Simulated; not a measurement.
Sb:
```
CELL_PARAMETERS angstrom
      0.00000     3.43710     3.43710
      3.43710     0.00000     3.43710
      3.43710     3.43710     0.00000
ATOMIC_POSITIONS crystal
  Sb 0.00000 0.00000 0.00000
  Sb 0.25000 0.25000 0.25000
```

Relaxed with PBEsol. Special points in fractions of this cell's reciprocal vectors: Γ (0.000, 0.000, 0.000); X (0.500, 0.000, 0.500); U (0.625, 0.250, 0.625); K (0.375, 0.375, 0.750); L (0.500, 0.500, 0.500); W (0.500, 0.250, 0.750).

Problem. List the band energies nearest the Fermi level at these points for DFT-PBEsol with spin–orbit coupling with PAW potentials.

Solution. In eV from the Fermi level; about four levels below and three above (degenerate sets whole), none deeper than 8.9 eV; points with the same levels are listed once.

```
k                    below                          above
-  -----------------------  -----------------------------
Γ  -1.56 -1.56 -1.56 -1.56  0.11 0.11 0.72 0.72 0.72 0.72
X  -0.51 -0.51 -0.51 -0.51            4.37 4.37 4.37 4.37
U  -3.27 -3.27 -0.49 -0.49            1.21 1.21 3.21 3.21
L  -2.39 -2.39 -2.27 -2.27            1.41 1.41 1.77 1.77
W  -3.94 -3.94 -3.74 -3.74            0.64 0.64 1.08 1.08
```

Space group Fd-3m (diamond). The start of the workflow was typed in or built on a structure type; neither database checked (COD, Materials Project) lists it. It is not the phase usual at ambient conditions (space group No. 166). Symmetry was held in the PBEsol relaxation. At this level the phase is mechanically unstable.

Potentials: the earlier of the program's two PAW sets. The files were generated under PBE; for other functionals the program regenerates the frozen cores, and for LDA and PBEsol the local potential too.
